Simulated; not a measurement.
Relaxed-ion elastic tensor of W2C in space group P-3m1 (No. 164; C on 1a, W on 2d) in GPa (Voigt order), DFT-r²SCAN with PAW potentials; density 16.82 g/cm³, 12.49 Å³ per atom.

```
  531    163    263  -28.4    0.0    0.0
  163    531    263   28.4    0.0    0.0
  263    263    557    0.0    0.0    0.0
-28.4   28.4    0.0    169    0.0    0.0
  0.0    0.0    0.0    0.0    169  -28.4
  0.0    0.0    0.0    0.0  -28.4    184
```

Task: Is the crystal mechanically stable?

Result: Yes: the smallest eigenvalue of C is 147 GPa.

Task: Work out the Voigt, Reuss and Hill averages.

Result: K_V = 333, K_R = 328, K_H = 331; G_V = 166, G_R = 159, G_H = 163 GPa.

Task: Give Young's modulus, Poisson's ratio, Pugh's ratio and the universal anisotropy index.

Result: E = 9KG/(3K + G) = 420 GPa; ν = 0.29; K/G = 2.03 (ductile by the Pugh limit of 1.75); A_U = 5G_V/G_R + K_V/K_R − 6 = 0.23.

Task: Estimate the sound speeds and the Debye temperature.

Result: v_l = √((K + 4G/3)/ρ) = 5710 m/s, v_t = √(G/ρ) = 3110 m/s, mean 3470 m/s; Θ = (h/k)(3n/4πV)^(1/3) v_m = 445 K.

Task: How much does each axis shrink under pressure?

Result: Linear compressibilities β_i = Σ_j S_ij (j = 1 to 3): x 1.2, y 1.2, z 0.68 per TPa.

Symmetry was held in the r²SCAN relaxation; of distortions, only those at the zone centre were tested. The run is not spin-polarised. As this level gives no gap, shear constants depend on the k-mesh and smearing (Fermi–Dirac, 0.1 eV here). Scalar-relativistic: spin–orbit coupling is off unless named, which matters more the heavier the elements.

Potentials: the later of the program's two PAW sets.
